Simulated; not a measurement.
Cu$_{3}$Ge:
```
Cu3Ge
1.0
    4.15748     0.00000     0.00000
    0.00000     5.21774     0.00000
    0.00000     0.00000     4.50526
Cu Ge
6 2
Direct
  0.00000   0.50000   0.16610
  0.50000   0.00000   0.83390
  0.50000   0.24846   0.33671
  0.50000   0.75154   0.33671
  0.00000   0.25154   0.66329
  0.00000   0.74846   0.66329
  0.50000   0.50000   0.82732
  0.00000   0.00000   0.17268
```

Relaxed with PBEsol. Special points in fractions of this cell's reciprocal vectors: Γ (0.000, 0.000, 0.000); X (0.500, 0.000, 0.000); S (0.500, 0.500, 0.000); Y (0.000, 0.500, 0.000); Z (0.000, 0.000, 0.500); U (0.500, 0.000, 0.500); R (0.500, 0.500, 0.500); T (0.000, 0.500, 0.500).

Problem. List the band energies nearest the Fermi level at these points for the unnamed program at the PBEsol level (PAW).

Solution. In eV from the Fermi level; about four levels below and three above (degenerate sets whole), none deeper than 8.9 eV; points with the same levels are listed once.

```csv
k,below,above
Γ,-2.18 -1.93 -1.55 -0.81,0.70 1.30 1.69
X,-1.52 -1.52 -1.10 -1.10,1.62 1.62 4.62 4.62
S,-2.34 -2.34 -2.30 -2.30,0.07 0.07 0.38 0.38
Y,-0.30 -0.30 -0.27 -0.27,1.33 1.33 2.95 2.95
Z,-1.87 -1.60 -1.52 -0.58,0.21 0.27 0.96
U,-1.88 -1.88 -1.76 -1.76,0.92 0.92 2.57 2.57
R,-2.10 -2.10 -2.06 -2.06,5.25 5.25 5.38 5.38
T,-2.41 -2.41 -2.28 -2.28,0.84 0.84 1.23 1.23
```

Space group Pmmn. The workflow started from a Materials Project entry (that database holds measured and hypothetical structures alike); the Crystallography Open Database copy checked does not list it. Its standing as an ambient phase is unchecked. The cell was relaxed with PBEsol under the symmetry of its start; whether a distortion lowers the energy is not shown. The run is not spin-polarised. Spin–orbit coupling is left out wherever it is not named.

Potentials: the earlier of the program's two PAW sets. The files were generated under PBE; for other functionals the program regenerates the frozen cores, and for LDA and PBEsol the local potential too.
